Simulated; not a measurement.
**ScCuO₂, a database entry at a rescaled volume**

```
CELL_PARAMETERS angstrom
1.63884 2.83855 0.00000
4.91652 -2.83855 0.00000
0.00000 0.00000 11.58117
ATOMIC_POSITIONS crystal
Cu 0.00000 0.33330 0.25000
Cu 0.50000 0.83330 0.25000
Cu 0.49995 0.16665 0.75000
Cu 0.99995 0.66665 0.75000
Sc 0.00000 0.00000 0.00000
Sc 0.50000 0.50000 0.00000
Sc 0.00000 0.00000 0.50000
Sc 0.50000 0.50000 0.50000
O 0.00000 0.33330 0.08976
O 0.50000 0.83330 0.08976
O 0.49995 0.16665 0.58976
O 0.99995 0.66665 0.58976
O 0.00000 0.33330 0.41024
O 0.50000 0.83330 0.41024
O 0.00005 0.66665 0.91024
O 0.50005 0.16665 0.91024
```

Level: PBE, with U_eff = 6.79 eV on Cu d (all-electron-ortho-atomic projectors), no spin polarisation; 420 eV; 8×5×3 Γ-centred mesh; gaussian occupations (width 0.0684 eV); the program, fixed geometry.

Describe some of the short contacts.

Cu–O at 1.86 Å: least valence density 0.80 e/Å³ and ELF 0.22 there. Sc–O at 2.16 Å: least valence density 0.44 e/Å³ and ELF 0.15 there. These are pseudo-fields; inside the PAW spheres they differ from the all-electron ones.

Is there a gap, and of what kind?

The gap on the k mesh is 3.27 eV; the mesh may miss the band edges, so the true gap of this level can be smaller.

What is the character of the valence top and the conduction bottom?

Within 0.7 eV of the edges, the states project mainly on O p (48 %) and Cu d (38 %) below the gap and on Sc d (47 %) and Cu s (20 %) above it.

Which atom feels the largest force, and which way?

The largest is on O9 (and as large on other atoms): 0.75 eV/Å, components (0.00, 0.00, -0.75). It makes 180° with the line to a nearest neighbour, Cu1 at 1.86 Å, pointing away from it.

Which element gives electrons and which takes them?

Bader charges in e: Sc +2.05, Cu +0.52, O -1.28. In the mean Sc gives up most and O takes most.

Origin: a database entry at a rescaled volume. Caveats: an odd or shifted mesh can miss the band edges, so this level's true gap may be smaller.

Cost: the run behind this (16 atoms in its input) needed 2.8 min of wall time on one thread (processor not recorded). The program was a development build.
